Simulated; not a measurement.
AuI in space group P4_2/ncm (No. 138; Au on 4c, I on 4e) at seven volumes, DFT-r²SCAN+D4 with PAW potentials, shape and atoms relaxed at each. One row is withheld.

```
V (Å³/atom)  P (GPa)  gap on the k-mesh (eV)
-----------  -------  ----------------------
29.882             ?                       ?
30.867          1.19                    1.56
31.852          0.52                    1.68
32.837          0.00                    1.79
33.822         -0.36                    1.88
34.808         -0.62                    1.98
35.793         -0.80                    2.07
```

Q: Fit the shown pressures and predict the withheld one.

A: P = (3/2)B₀(x^(7/2) − x^(5/2))[1 + (3/4)(B′ − 4)(x − 1)] with x = (V₀/V)^(2/3). Least squares on the six rows gives V₀ = 32.855 Å³/atom, B₀ = 14.3 GPa, B′ = 9.49. At V = 29.882, x = 1.0653 and P = 2.08 GPa. The run itself gave 2.09 GPa.

Q: Do the same for the gap.

A: A parabola in y = ln(V/V₀) gives E_g = 1.79 + (3.5)y + (-2)y² eV; at y = -0.0948 that is 1.44 eV. The run gave 1.43 eV.

The first step of the workflow began from a Materials Project structure, measured or hypothetical; the Crystallography Open Database files this formula in space group No. 138, but the cells were not matched. Its standing as an ambient phase is unchecked. Symmetry was held in the r²SCAN+D4 relaxation; its stability against distortions is not shown here. Spin–orbit coupling is left out wherever it is not named.

Potentials: the later of the program's two PAW sets.
